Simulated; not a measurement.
Rb2S (anti-fluorite, Fm-3m), the unnamed program at the r²SCAN level (PAW). The conduction-band minimum lies at Γ, with 1 equivalent valley. Second derivatives d²E/dk² of the lowest band at one valley (eV·Å²), along Cartesian directions:

```
direction  d²E/dk²
---------  -------
[100]        21.35
[010]        21.35
[001]        21.35
[110]        21.35
[101]        21.35
[011]        21.35
```

### Question
Find the principal effective masses, the density-of-states mass and the conductivity mass.

### Answer
Off-diagonal terms follow from H_xy = H[110] − (H_xx + H_yy)/2, and m*/mₑ = 7.620 eV·Å² over each eigenvalue: 0.36, 0.36, 0.36. One valley's DOS mass (m₁m₂m₃)^(1/3) = 0.36, conductivity mass 3/(Σ 1/mᵢ) = 0.36 mₑ.

### Question
What effective density of states Nc follows at 300 K for parabolic valleys?

### Answer
Nc = 2.509e19 × 1 × (0.36)^(3/2) ≈ 5.4e18 cm⁻³.

The first step of the workflow began from a Materials Project structure, measured or hypothetical; the Crystallography Open Database files this formula in space group No. 225, but the cells were not matched. Its standing as an ambient phase is unchecked. The cell was relaxed with r²SCAN under the symmetry of its start; its stability against distortions is not shown here. Spin–orbit coupling is left out wherever it is not named.

Potentials: the later of the program's two PAW sets.

Edges and masses are those of Kohn–Sham bands, whose gap is no quasiparticle gap.
